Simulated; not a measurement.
Input:

Input:
```yaml
crystal:
  lattice:
    - [4.2376618331, 0.0, 0.0]
    - [0.0, 5.6847430262, 0.0]
    - [0.0, 0.0, 30.0]
  periodic: [true, true, false]
  atoms:
    - { symbol: Te, position: [0.0, 0.0, 0.5] }
    - { symbol: Te, position: [0.5, 0.6626746745, 0.5342946809] }
    - { symbol: Te, position: [0.5, 0.3373253255, 0.4657053191] }
kpoints:
  mp_grid: { grid: [8, 6, 1] }
basis: { xc_grid: 2 }
hamiltonian:
  xc: pbe
  pseudopotentials: { kind: paw }
scf:
  occupations: { method: gaussian, width: 0.01 }
relax:
  f_tol: 0.002
  max_steps: 80
  cell: { stress_2d_tol: 0.01 }
output:
  eigenvalues: true
```

Output (shortened):

```
Pseudopotential: Te, paw, valence charge 16
Functional definition: PBE
Crystal: 3 atoms, lattice volume = 722.701 Å³
Basis set: ecut = 420 eV, 14125 PW (Γ), exchange–correlation on 60×80×432 points (8 copies of the dense FFT grid, shifted against one another)
Bands: 29, of which v1, the nominal top of the filled ones, is band 24 counted from 1 (23 counted from 0)
Symmetry: 4 space group operations
Space group: P2/m (ITA 10), of the structure as read, at distance tolerance 9.0e-5 Å
k-points: 20 of 48
SCF iter   1: F=—  HF=-20939.676896 eV  |F-HF|=—  |Δ(HF+E_count)|=         —  Δρ=6.73e-4  dr2=5.04e-3  ethr=1.77e-3  ⟨swp⟩=18.2  Hψ=4311  notcnv=0
preconditioner: auto → Resta (q_TF=auto, 1.736 Å⁻¹)
SCF iter   2: F=—  HF=-20939.676395 eV  |F-HF|=—  |Δ(HF+E_count)|=   5.02e-4  Δρ=3.16e-4  dr2=8.91e-4  ethr=1.05e-5  ⟨swp⟩=5.8  Hψ=1712  notcnv=0  defer=20
SCF iter   3: F=—  HF=-20939.677491 eV  |F-HF|=—  |Δ(HF+E_count)|=   1.10e-3  Δρ=1.35e-4  dr2=1.38e-4  ethr=1.86e-6  ⟨swp⟩=5.5  Hψ=1390  notcnv=0  defer=20
SCF iter   4: F=—  HF=-20939.677864 eV  |F-HF|=—  |Δ(HF+E_count)|=   3.74e-4  Δρ=3.72e-5  dr2=1.25e-5  ethr=2.88e-7  ⟨swp⟩=5.2  Hψ=1349  notcnv=0  defer=20
SCF iter   5: F=—  HF=-20939.677879 eV  |F-HF|=—  |Δ(HF+E_count)|=   1.50e-5  Δρ=1.59e-5  dr2=4.58e-6  ethr=2.61e-8  ⟨swp⟩=3.0  Hψ=1132  notcnv=0  defer=20
SCF iter   6: F=—  HF=-20939.677880 eV  |F-HF|=—  |Δ(HF+E_count)|=   2.61e-7  Δρ=4.21e-6  dr2=2.73e-7  ethr=9.53e-9  ⟨swp⟩=3.8  Hψ=1173  notcnv=0  defer=20
SCF iter   7: F=-20939.677880 eV  HF=-20939.677880 eV  |F-HF|=9.83e-8  |Δ(HF+E_count)|=   1.68e-7  Δρ=1.54e-6  dr2=1.61e-8  ethr=2.08e-10  ⟨swp⟩=19.1  Hψ=3223  notcnv=0
SCF 1 converged in 7 iterations: F = -20939.677880 eV  dr2 = 1.61e-8
relax step   1: F+E_penalty+E_count = -20939.67787999 eV  Δ(F+E_penalty+E_count) = +0.000e0 eV  max|allowed force component| = 1.303e-2 eV/Å  Δτ_max = 0.0000 Å  P = -0.026 N/m  Ω = 722.701 Å³  fix = [c, alpha, beta]  reactions: c +0.000 N/m; alpha +0.000 …
Crystal: 3 atoms, lattice volume = 722.199 Å³
Basis set: ecut = 420 eV, 14117 PW (Γ), exchange–correlation on 60×80×432 points (8 copies of the dense FFT grid, shifted against one another)
iter 1 solved again at ethr=7.79e-9 eV; its pass at ethr=3.10e-3 eV (dr2=3.74e-6 eV) is discarded
SCF iter   1: F=—  HF=-20939.677940 eV  |F-HF|=—  |Δ(HF+E_count)|=         —  Δρ=2.28e-5  dr2=3.46e-6  ethr=7.79e-9  ⟨swp⟩=4.0  Hψ=3774  notcnv=0
preconditioner: auto → Resta (q_TF=auto, 1.736 Å⁻¹)
SCF iter   2: F=—  HF=-20939.677931 eV  |F-HF|=—  |Δ(HF+E_count)|=   9.48e-6  Δρ=1.02e-5  dr2=6.25e-7  ethr=7.20e-9  ⟨swp⟩=2.9  Hψ=1131  notcnv=0
SCF iter   3: F=—  HF=-20939.677931 eV  |F-HF|=—  |Δ(HF+E_count)|=   1.00e-7  Δρ=3.51e-6  dr2=1.54e-7  ethr=1.30e-9  ⟨swp⟩=2.5  Hψ=802  notcnv=0
SCF iter   4: F=—  HF=-20939.677931 eV  |F-HF|=—  |Δ(HF+E_count)|=   7.33e-9  Δρ=1.07e-6  dr2=1.17e-8  ethr=3.22e-10  ⟨swp⟩=3.2  Hψ=946  notcnv=0
SCF iter   5: F=-20939.677931 eV  HF=-20939.677931 eV  |F-HF|=1.55e-9  |Δ(HF+E_count)|=   4.54e-9  Δρ=3.70e-7  dr2=1.24e-9  ethr=2.21e-11  ⟨swp⟩=9.4  Hψ=2837  notcnv=0
SCF 2 converged in 5 iterations: F = -20939.677931 eV  dr2 = 1.24e-9
relax step   2: F+E_penalty+E_count = -20939.67793096 eV  Δ(F+E_penalty+E_count) = -5.097e-5 eV  max|allowed force component| = 8.950e-3 eV/Å  Δτ_max = 0.0018 Å  P = -0.008 N/m  Ω = 722.199 Å³  energy of the carried Pulay correction = +1.076e-5 eV  fix = [c, …
Crystal: 3 atoms, lattice volume = 721.918 Å³
Basis set: ecut = 420 eV, 14101 PW (Γ), exchange–correlation on 60×80×432 points (8 copies of the dense FFT grid, shifted against one another)
iter 1 solved again at ethr=3.41e-9 eV; its pass at ethr=3.10e-3 eV (dr2=1.63e-6 eV) is discarded
SCF iter   1: F=—  HF=-20939.677966 eV  |F-HF|=—  |Δ(HF+E_count)|=         —  Δρ=1.45e-5  dr2=1.87e-6  ethr=3.41e-9  ⟨swp⟩=4.0  Hψ=3704  notcnv=0
preconditioner: auto → Resta (q_TF=auto, 1.737 Å⁻¹)
SCF iter   2: F=—  HF=-20939.677957 eV  |F-HF|=—  |Δ(HF+E_count)|=   8.99e-6  Δρ=6.92e-6  dr2=3.22e-7  ethr=3.41e-9  ⟨swp⟩=2.3  Hψ=968  notcnv=0
SCF iter   3: F=—  HF=-20939.677957 eV  |F-HF|=—  |Δ(HF+E_count)|=  5.13e-10  Δρ=3.10e-6  dr2=7.30e-8  ethr=6.71e-10  ⟨swp⟩=2.9  Hψ=837  notcnv=0
SCF iter   4: F=—  HF=-20939.677957 eV  |F-HF|=—  |Δ(HF+E_count)|=   1.06e-8  Δρ=8.78e-7  dr2=1.07e-8  ethr=1.52e-10  ⟨swp⟩=3.0  Hψ=872  notcnv=0
SCF iter   5: F=-20939.677957 eV  HF=-20939.677957 eV  |F-HF|=1.48e-9  |Δ(HF+E_count)|=  4.84e-10  Δρ=2.64e-7  dr2=4.88e-10  ethr=1.04e-11  ⟨swp⟩=8.3  Hψ=2803  notcnv=0
SCF 3 converged in 5 iterations: F = -20939.677957 eV  dr2 = 4.88e-10
relax step   3: F+E_penalty+E_count = -20939.67795740 eV  Δ(F+E_penalty+E_count) = -2.644e-5 eV  max|allowed force component| = 2.615e-3 eV/Å  Δτ_max = 0.0011 Å  P = -0.005 N/m  Ω = 721.918 Å³  energy of the carried Pulay correction = +1.678e-5 eV  fix = [c, …
Crystal: 3 atoms, lattice volume = 721.777 Å³
Basis set: ecut = 420 eV, 14085 PW (Γ), exchange–correlation on 60×80×432 points (8 copies of the dense FFT grid, shifted against one another)
iter 1 solved again at ethr=1.79e-9 eV; its pass at ethr=3.10e-3 eV (dr2=8.58e-7 eV) is discarded
SCF iter   1: F=—  HF=-20939.677978 eV  |F-HF|=—  |Δ(HF+E_count)|=         —  Δρ=9.66e-6  dr2=7.01e-7  ethr=1.79e-9  ⟨swp⟩=4.5  Hψ=3978  notcnv=0
preconditioner: auto → Resta (q_TF=auto, 1.737 Å⁻¹)
SCF iter   2: F=—  HF=-20939.677970 eV  |F-HF|=—  |Δ(HF+E_count)|=   8.30e-6  Δρ=4.38e-6  dr2=1.21e-7  ethr=1.46e-9  ⟨swp⟩=2.7  Hψ=1017  notcnv=0
SCF iter   3: F=—  HF=-20939.677970 eV  |F-HF|=—  |Δ(HF+E_count)|=   3.53e-8  Δρ=1.66e-6  dr2=3.58e-8  ethr=2.53e-10  ⟨swp⟩=2.5  Hψ=791  notcnv=0
SCF iter   4: F=—  HF=-20939.677970 eV  |F-HF|=—  |Δ(HF+E_count)|=  3.57e-10  Δρ=5.38e-7  dr2=2.68e-9  ethr=7.46e-11  ⟨swp⟩=3.0  Hψ=836  notcnv=0
SCF iter   5: F=-20939.677970 eV  HF=-20939.677970 eV  |F-HF|=1.78e-10  |Δ(HF+E_count)|=   1.76e-9  Δρ=1.65e-7  dr2=2.68e-10  ethr=1.00e-12  ⟨swp⟩=8.8  Hψ=2894  notcnv=0
SCF 4 converged in 5 iterations: F = -20939.677970 eV  dr2 = 2.68e-10
relax step   4: F+E_penalty+E_count = -20939.67796965 eV  Δ(F+E_penalty+E_count) = -1.225e-5 eV  max|allowed force component| = 9.251e-5 eV/Å  Δτ_max = 0.0005 Å  P = +0.000 N/m  Ω = 721.777 Å³  energy of the carried Pulay correction = +1.981e-5 eV  fix = [c, …
Crystal: 3 atoms, lattice volume = 721.777 Å³
iter 1 solved again at ethr=1.45e-6 eV; its pass at ethr=3.10e-3 eV (dr2=6.97e-4 eV) is discarded
SCF iter   1: F=—  HF=-20939.677934 eV  |F-HF|=—  |Δ(HF+E_count)|=         —  Δρ=2.37e-6  dr2=6.27e-9  ethr=1.45e-6  ⟨swp⟩=5.8  Hψ=6258  notcnv=0
preconditioner: auto → Resta (q_TF=auto, 1.737 Å⁻¹)
SCF iter   2: F=—  HF=-20939.677944 eV  |F-HF|=—  |Δ(HF+E_count)|=   1.06e-5  Δρ=1.28e-6  dr2=3.06e-9  ethr=1.31e-11  ⟨swp⟩=6.0  Hψ=2123  notcnv=0
SCF iter   3: F=—  HF=-20939.677946 eV  |F-HF|=—  |Δ(HF+E_count)|=   1.39e-6  Δρ=1.01e-6  dr2=1.04e-9  ethr=6.38e-12  ⟨swp⟩=2.2  Hψ=762  notcnv=0
SCF iter   4: F=—  HF=-20939.677950 eV  |F-HF|=—  |Δ(HF+E_count)|=   4.07e-6  Δρ=2.95e-7  dr2=4.38e-10  ethr=2.16e-12  ⟨swp⟩=3.2  Hψ=1183  notcnv=0
SCF iter   5: F=—  HF=-20939.677950 eV  |F-HF|=—  |Δ(HF+E_count)|=   6.17e-7  Δρ=6.35e-8  dr2=1.50e-11  ethr=9.13e-13 (applied; sched 1.00e-12)  ⟨swp⟩=3.8  Hψ=1181  notcnv=0
SCF iter   6: F=—  HF=-20939.677950 eV  |F-HF|=—  |Δ(HF+E_count)|=   5.44e-8  Δρ=2.68e-8  dr2=3.31e-12  ethr=3.12e-14 (applied; sched 1.00e-12)  ⟨swp⟩=4.2  Hψ=1408  notcnv=0
SCF iter   7: F=—  HF=-20939.677950 eV  |F-HF|=—  |Δ(HF+E_count)|=   2.77e-9  Δρ=1.76e-8  dr2=1.30e-12  ethr=1.00e-12  ⟨swp⟩=9.0  Hψ=2761  notcnv=0
SCF iter   8: F=-20939.677950 eV  HF=-20939.677950 eV  |F-HF|=2.18e-11  |Δ(HF+E_count)|=   1.88e-9  Δρ=6.63e-9  dr2=1.97e-13  ethr=1.00e-12  ⟨swp⟩=6.3  Hψ=2180  notcnv=0
SCF 5 converged in 8 iterations: F = -20939.677950 eV  dr2 = 1.97e-13
relax step   5: F+E_penalty+E_count = -20939.67795038 eV  Δ(F+E_penalty+E_count) = +1.927e-5 eV  max|allowed force component| = 9.365e-5 eV/Å  Δτ_max = 0.0000 Å  P = +0.000 N/m  Ω = 721.777 Å³  fix = [c, alpha, beta]  reactions: c +0.000 N/m; alpha +0.000 …
basis re-selected at this cell: Δ(F+E_penalty+E_count) = +1.927e-5 eV, ΔP = +0.000 N/m vs the last step
the relaxation is at rest under the 4 symmetry operations that the run kept from its start: a minimum is not shown …
SCF converged after 8 iterations
Free energy (F): -20939.677950 eV
Harris-Foulkes:  -20939.677950 eV  (|F-HF|=2.18e-11)
Internal energy: -20939.677950 eV  (E = F + TS)
E sigma→0 (E₀):  -20939.677950 eV
Fermi energy:    -4.190089 eV
--- Per-component energies (eV) ---
  E_band       = -1425.745210
  E_kinetic    = 538.914991
  E_local      = -59437.373198  (includes V_loc(G=0)·N_el)
  E_nonlocal   = -931.108778
  E_hartree    = 29926.127617
  E_xc         = -371.031418
  E_vxc        = -309.647100  (∫ρ·V_xc dr)
  E_paw        = -13986.283477  (= ΣΔE_a)
  E_vpaw       = -1138.785767  (= ΣTr[D̂ρ^β])
  E_aug_tail   = -0.000595  (compensation charges beyond the density's cutoff)
  E_ewald      = 23321.076909
  E_smearing   =  0.000000  (= −TS)
  E_closure    =  0.000000  (closes the sum)
  Σ components = -20939.677950   (vs F -20939.677950, Δ=0.00e0)
  [band-id]    e_kinetic+e_local+e_nonlocal+2·e_hartree+e_vxc+e_vpaw+e_augmentation_tail = -1425.745214   (vs E_band -1425.745210, Δ=-4.38e-6)
--- Forces (eV/Å), atoms counted from 1 ---
  atom   1  Te     0.00000000     0.00000000     0.00000000
  atom   2  Te     0.00000000    -0.00006393     0.00009365
  atom   3  Te     0.00000000     0.00006393    -0.00009365
  max |Σ_I F_I| component: 0.0 eV/Å
--- 2D stress c σ (N/m, compression-positive) ---
       -0.003170       0.000000       0.000000
        0.000000       0.003240       0.000000
        0.000000       0.000000       0.000000
  P = ½ c Tr σ = 0.0000 N/m
--- Band table (eV; the first three rows and the last of 20) ---
  k-point 0: bands = ["-41.7610", "-41.7592", "-41.7534", "-41.6571", "-41.6494", "-41.6137", "-41.6110", "-41.6052", "-41.4924", "-41.4876", "-41.4861", "-41.4840", "-41.4815", "-41.4775", "-41.3930", "-17.6279", "-14.8517", "-14.3991", "-8.1424", "-8.0269", …
  k-point 1: bands = ["-41.7610", "-41.7587", "-41.7536", "-41.6564", "-41.6494", "-41.6143", "-41.6116", "-41.6050", "-41.4921", "-41.4887", "-41.4870", "-41.4834", "-41.4808", "-41.4772", "-41.3928", "-17.5287", "-15.4266", "-13.8868", "-8.2990", "-7.9442", …
  k-point 2: bands = ["-41.7612", "-41.7574", "-41.7544", "-41.6550", "-41.6494", "-41.6155", "-41.6127", "-41.6046", "-41.4915", "-41.4902", "-41.4885", "-41.4826", "-41.4801", "-41.4764", "-41.3925", "-17.2358", "-16.1429", "-13.3832", "-8.6943", "-7.4734", …
  k-point 19: bands = ["-41.7795", "-41.7530", "-41.7255", "-41.6575", "-41.6492", "-41.6180", "-41.6108", "-41.6035", "-41.5005", "-41.4899", "-41.4879", "-41.4869", "-41.4853", "-41.4777", "-41.3844", "-16.3945", "-15.4729", "-14.7760", "-9.6070", …
--- Relaxed structure (4 steps of the walk, 4 accepted, 1 SCFs on fresh bases) ---
  F+E_penalty+E_count = -20939.67795038 eV   max|allowed force component| = 9.365e-5 eV/Å   (the final SCF, on the basis selected at the relaxed cell)
  cell:  # Å, volume = 721.7769 Å³
    - [4.230790197728118, 0.0, 1.386544225892667e-129]
    - [0.0, 5.686698976266865, 3.9130802258374093e-115]
    - [9.815867432336106e-129, 2.0650433314941578e-114, 30.0]
  atoms:
    - { symbol: Te, position: [0.0, -1.3196841793505552e-55, 0.5000000000000001] }
    - { symbol: Te, position: [0.5, 0.6627065739779439, 0.534322635268634] }
    - { symbol: Te, position: [0.5, 0.3372934260220562, 0.46567736473136623] }
```

Cost: about 3 core-minutes (a rough figure) on shared cores.

The layer was typed in or built on a layer type; whether it exists free-standing was not checked. The cell was relaxed with PBE under the symmetry of its start; whether a distortion lowers the energy is not shown. Spin–orbit coupling is left out wherever it is not named.

Potentials: the later of the program's two PAW sets.

The program is a plane-wave DFT code.
